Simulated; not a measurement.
AlN:
```cif
data_AlN
_chemical_formula_sum 'Al1 N1'
_space_group_name_H-M_alt 'P 1'
_space_group_IT_number 1
_cell_length_a 2.86047
_cell_length_b 2.86047
_cell_length_c 2.86047
_cell_angle_alpha 60.000
_cell_angle_beta 60.000
_cell_angle_gamma 60.000
loop_
_space_group_symop_operation_xyz
  'x, y, z'
loop_
_atom_site_label
_atom_site_type_symbol
_atom_site_fract_x
_atom_site_fract_y
_atom_site_fract_z
_atom_site_occupancy
Al1 Al 0.00000 0.00000 0.00000 1
N1 N 0.50000 0.50000 0.50000 1
```

Relaxed with PBEsol. DFT-PBEsol with PAW potentials gives a gap of 4.55 eV.

What gap does HSE06 give on the same cell (PAW)?

6.02 eV, 1.48 eV more. The hybrid was solved on a coarser mesh and at special points; its gap is the smallest among all of these.

| k | v1 PBEsol | c1 PBEsol | v1 HSE06 | c1 HSE06 |
|---|---|---|---|---|
| Γ | 0.00 | 5.63 | [?] | [?] |
| X | -2.82 | 4.55 | -3.04 | 6.02 |
| L | -1.09 | 6.04 | [?] | [?] |
| W | -3.94 | 8.05 | [?] | [?] |
| K | -2.31 | 5.76 | [?] | [?] |

Top valence (v1) and lowest conduction level (c1) in eV from each method's valence maximum (which need not be a listed point): supply the withheld HSE06 values.


- W, v1 HSE06: -4.17
- W, c1 HSE06: 9.73
- K, v1 HSE06: -2.50
- K, c1 HSE06: 7.27
- L, v1 HSE06: -1.18
- L, c1 HSE06: 7.53
- Γ, v1 HSE06: 0.00
- Γ, c1 HSE06: 7.18

Cost on shared cores: the PBEsol run (SCF on a 12×12×12 mesh, then bands and DOS) very roughly 8 core-seconds, the HSE06 run (SCF on 9×9×9, then a few points) around 100 core-seconds (rough); the tasks are unlike.

Space group Fm-3m (rock salt). This is a known high-pressure phase of the composition, computed here at zero pressure and temperature. The PBEsol relaxation kept the symmetry of its start; phonons on a q-mesh show no instability. The volume moved by -16 % from the start of the relaxation.

Potentials: the later of the program's two PAW sets.
